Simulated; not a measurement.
Cu3Pt:
Space group Pm-3m (No. 221); a = b = c = 3.7282 Å, α = β = γ = 90.00°

```json
[
 {"atom": "Pt", "site": "1a", "symmetry": "m-3m", "x": "0.0000", "y": "0.0000", "z": "0.0000"},
 {"atom": "Cu", "site": "3c", "symmetry": "4/mm.m", "x": "0.0000", "y": "0.5000", "z": "0.5000"}
]
```

Relaxed with PBE.

Which orbitals make up the states near the Fermi level in PBE in a plane-wave PAW code?

Within 0.5 eV of the Fermi level: Cu 3d 41 %, Pt 5d 28 %, Cu 4s 20 %, outside the projected shells 8 %. Projections are on Löwdin-orthogonalised atomic valence shells; empty p or d shells of many metals are not among them.

Tabulate the density of states.

States/eV per cell of 4 atoms, in 0.25 eV bins, energy from the Fermi level.

| E (eV) | total | Cu 3d | Pt 5d | Cu 4s |
|---|---|---|---|---|
| -7.85 | 0.36 | 0.00 | 0.00 | 0.24 |
| -7.60 | 0.41 | 0.01 | 0.01 | 0.27 |
| -7.35 | 0.47 | 0.01 | 0.01 | 0.30 |
| -7.10 | 0.53 | 0.02 | 0.02 | 0.33 |
| -6.85 | 0.63 | 0.03 | 0.03 | 0.37 |
| -6.60 | 0.72 | 0.04 | 0.05 | 0.39 |
| -6.35 | 0.70 | 0.05 | 0.06 | 0.37 |
| -6.10 | 0.69 | 0.07 | 0.08 | 0.35 |
| -5.85 | 0.83 | 0.10 | 0.11 | 0.42 |
| -5.60 | 1.37 | 0.20 | 0.27 | 0.72 |
| -5.35 | 2.40 | 0.49 | 0.81 | 0.93 |
| -5.10 | 3.90 | 1.21 | 1.47 | 0.89 |
| -4.85 | 4.13 | 1.36 | 1.81 | 0.69 |
| -4.60 | 3.43 | 1.48 | 1.46 | 0.33 |
| -4.35 | 4.23 | 2.01 | 1.76 | 0.29 |
| -4.10 | 7.10 | 3.90 | 2.66 | 0.28 |
| -3.85 | 8.74 | 4.72 | 3.50 | 0.21 |
| -3.60 | 5.88 | 3.26 | 2.34 | 0.09 |
| -3.35 | 4.36 | 2.51 | 1.54 | 0.16 |
| -3.10 | 7.31 | 5.88 | 1.09 | 0.17 |
| -2.85 | 10.41 | 8.87 | 1.12 | 0.20 |
| -2.60 | 14.06 | 12.25 | 1.13 | 0.35 |
| -2.35 | 14.44 | 12.76 | 1.19 | 0.24 |
| -2.10 | 10.80 | 9.62 | 0.76 | 0.18 |
| -1.85 | 12.59 | 11.59 | 0.64 | 0.14 |
| -1.60 | 8.01 | 6.92 | 0.87 | 0.08 |
| -1.35 | 11.45 | 8.53 | 2.70 | 0.09 |
| -1.10 | 11.35 | 8.05 | 3.03 | 0.14 |
| -0.85 | 9.09 | 5.73 | 2.93 | 0.27 |
| -0.60 | 5.55 | 3.15 | 1.86 | 0.33 |
| -0.35 | 2.88 | 1.38 | 1.02 | 0.32 |
| -0.10 | 2.48 | 1.01 | 0.62 | 0.56 |
| 0.15 | 1.19 | 0.37 | 0.23 | 0.39 |
| 0.40 | 0.88 | 0.21 | 0.17 | 0.30 |
| 0.65 | 0.74 | 0.15 | 0.14 | 0.24 |
| 0.90 | 0.79 | 0.14 | 0.14 | 0.21 |
| 1.15 | 0.95 | 0.17 | 0.16 | 0.21 |
| 1.40 | 1.10 | 0.17 | 0.19 | 0.24 |
| 1.65 | 1.14 | 0.16 | 0.18 | 0.26 |
| 1.90 | 1.24 | 0.15 | 0.19 | 0.31 |
| 2.15 | 1.26 | 0.13 | 0.16 | 0.32 |
| 2.40 | 1.13 | 0.10 | 0.12 | 0.29 |
| 2.65 | 1.05 | 0.09 | 0.10 | 0.26 |
| 2.90 | 1.01 | 0.07 | 0.08 | 0.25 |
| 3.15 | 0.95 | 0.06 | 0.07 | 0.23 |
| 3.40 | 0.88 | 0.05 | 0.06 | 0.21 |
| 3.65 | 0.84 | 0.04 | 0.05 | 0.18 |
| 3.90 | 0.80 | 0.04 | 0.04 | 0.16 |
| 4.15 | 0.77 | 0.03 | 0.03 | 0.15 |
| 4.40 | 0.77 | 0.03 | 0.03 | 0.14 |
| 4.65 | 0.81 | 0.04 | 0.03 | 0.17 |

The workflow started from an entry of the Crystallography Open Database (COD). Its standing as an ambient phase is unchecked. The cell was relaxed with PBE under the symmetry of its start; whether a distortion lowers the energy is not shown. The run is not spin-polarised. Scalar-relativistic: spin–orbit coupling is off unless named, which matters more the heavier the elements.

Potentials: the later of the program's two PAW sets.
